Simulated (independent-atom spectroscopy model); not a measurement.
Calculated thin-foil intensities (RBEB ionisation, xraylib yields and rates) for an ideal detector. Only a fixed set of main lines is modelled (Kα, Kβ; from Sc Lℓ, Lη, Lα, Lβ1-4,6,15, Lγ1-3; from Gd Mα and Mβ, which are rough), and Siegbahn partners within 80 eV are merged at their weighted mean. Lines under 0.5 % are left out. Conditions: 60 keV beam, spectrum up to 20 keV.

Question: Every element of the compound shows at least one peak. Which elements are present, and in what ratio?

```csv
energy (keV),relative intensity
0.811,6.2
0.831,1.5
0.929,100.0
0.949,25.7
1.022,5.0
4.633,0.51
5.228,12.8
5.722,5.5
5.723,0.82
5.829,1.2
6.090,2.1
6.604,0.93
8.041,70.5
8.905,9.4
```

In this model the signal per atom, relative to the largest, is 1.00 for the peak at 0.929, 0.766 for the peak at 5.228.

Answer: NdCu₆. Assignments: 0.811 Cu Lℓ, 0.831 Cu Lη, 0.929 Cu Lα1,2, 0.949 Cu Lβ1, 1.022 Cu Lβ3,4, 4.633 Nd Lℓ, 5.228 Nd Lα1,2, 5.722 Nd Lβ1, 5.723 Nd Lβ4, 5.829 Nd Lβ3, 6.090 Nd Lβ2,15, 6.604 Nd Lγ1, 8.041 Cu Kα1,2, 8.905 Cu Kβ1,3. Intensity over signal per atom gives Cu 100.0/1.00 ≈ 100, Nd 12.8/0.766 ≈ 17, in the ratio 6 : 1.
